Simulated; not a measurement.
CaCo₂Ge₂ in space group I4/mmm (No. 139; Ca on 2a, Co on 4d, Ge on 4e), r²SCAN in a plane-wave PAW code, all energies at zero smearing, with the estimated change up to a 700 eV cutoff added, with one set of potentials and settings (totals compare only within such a set). Cell of 5 atoms (1 Ca, 2 Co, 2 Ge): -20692.595 eV.

| element | reference phase | E (eV/atom) |
|---|---|---|
| Ca | Fm-3m, 1 atoms in the cell | -1821.6752 |
| Co | Fm-3m, 1 atoms in the cell, spin-polarised | -5131.5584 |
| Ge | Fd-3m, 2 atoms in the cell | -4302.9041 |

Formation energy per atom, worked out: (-20692.595 − 1×(-1821.6752) − 2×(-5131.5584) − 2×(-4302.9041))/5 = -0.399 eV/atom (-38 kJ per mol of atoms), at 0 K, without zero-point energy or fitted corrections.

The first step of the workflow began from a Materials Project structure, measured or hypothetical; the Crystallography Open Database copy checked does not list it. Whether it is the stable phase at ambient conditions was not checked. Symmetry was held in the r²SCAN relaxation; whether a distortion lowers the energy is not shown. The run is not spin-polarised. The references are the lowest solids computed at this level, not always the standard phases.

Potentials: the later of the program's two PAW sets.
